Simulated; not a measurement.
AgI:
```
AgI
1.0
    0.00000     3.17405     3.17405
    3.17405     0.00000     3.17405
    3.17405     3.17405     0.00000
Ag I
1 1
Direct
  0.00000   0.00000   0.00000
  0.25000   0.25000   0.25000
```

Relaxed with LDA.

Q: Give the optical modes at the zone centre with their infrared and Raman activity from DFPT, DFT-LDA with PAW potentials.

A: Transverse frequencies, without the LO–TO term; a row sums one degenerate level.

```tsv
ω (cm⁻¹)	degeneracy	IR ((D/Å)²/amu)	Raman (Å⁴/amu)	activity	symmetry
117	3	1.65	110	IR+Raman	T2
```

Q: How high does the top mode go among those that the LO–TO term moves?

A: 130 cm⁻¹ for q along x.

Space group F-43m (zinc blende). Symmetry was held in the LDA relaxation. No spin polarisation was allowed. Scalar-relativistic: spin–orbit coupling is off unless named, which matters more the heavier the elements.

Potentials: the earlier of the program's two PAW sets. The files were generated under PBE; for other functionals the program regenerates the frozen cores, and for LDA and PBEsol the local potential too.
